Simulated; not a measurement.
Geometry optimisation: input, command and trajectory.

```yaml
crystal:
  lattice:
    - [0.0, 2.5379881896, 2.5379881896]
    - [2.5379881896, 0.0, 2.5379881896]
    - [2.5379881896, 2.5379881896, 0.0]
  atoms:
    - { symbol: Ir, position: [0.0, 0.0, 0.0] }
    - { symbol: As, position: [0.5, 0.5, 0.5] }
basis:
  ecutwfc: 420
kpoints:
  mp_grid: { grid: [14, 14, 14] }
hamiltonian:
  xc: pbesol
scf:
  occupations: { method: gaussian, width: 0.1 }
output:
  forces: true
  stress: true
  eigenvalues: true
  write_density: true
  write_potential: true
  elf: true
  volumetric_format: npy
relax:
  adjacent_minimum: "off"
  f_tol: 0.01
  max_steps: 60
  cell: { stress_tol: 0.1 }
```

```bash
dft run input.yaml --threads 1 --pin off --max-ram 2560MiB --backend cpu --events-out ev --progress --plain --runs-dir out
```

All numbers below come from an electronic-structure code, DFT PBEsol, scalar-relativistic, plane waves, PAW.

Of 4 frames 3 are shown, positions in Å and forces in eV/Å; the SCF threshold varies from step to step. Steps run on the plane waves of an earlier cell, with a Pulay correction in the pressure. The basis is chosen afresh for the last frame, the zero of the energies, and at times for earlier ones too; energy and pressure step there, also at an unchanged geometry.

```xyz
2
Lattice="0.0000 2.5380 2.5380 2.5380 0.0000 2.5380 2.5380 2.5380 0.0000" Properties=species:S:1:pos:R:3:forces:R:3 pbc="T T T" step=1 free_energy_over_end_meV_per_atom=0.06 pressure_GPa=-0.46
Ir    0.0000    0.0000    0.0000    0.0000    0.0000    0.0000
As    2.5380    2.5380    2.5380    0.0000    0.0000    0.0000
2
Lattice="0.0000 2.5348 2.5348 2.5348 0.0000 2.5348 2.5348 2.5348 0.0000" Properties=species:S:1:pos:R:3:forces:R:3 pbc="T T T" step=2 free_energy_over_end_meV_per_atom=0.00 pressure_GPa=0.28
Ir    0.0000    0.0000    0.0000    0.0000    0.0000    0.0000
As    2.5348    2.5348    2.5348    0.0000    0.0000    0.0000
2
Lattice="0.0000 2.5360 2.5360 2.5360 0.0000 2.5360 2.5360 2.5360 0.0000" Properties=species:S:1:pos:R:3:forces:R:3 pbc="T T T" step=4 free_energy_over_end_meV_per_atom=0.00 pressure_GPa=0.00
Ir    0.0000    0.0000    0.0000    0.0000    0.0000    0.0000
As    2.5360    2.5360    2.5360    0.0000    0.0000    0.0000
```

Time: 11 s on 1 thread of Arm Neoverse V2, on a shared host, peak memory 0.36 GiB.

Spin–orbit coupling is left out, which can shift energies with elements as heavy as these.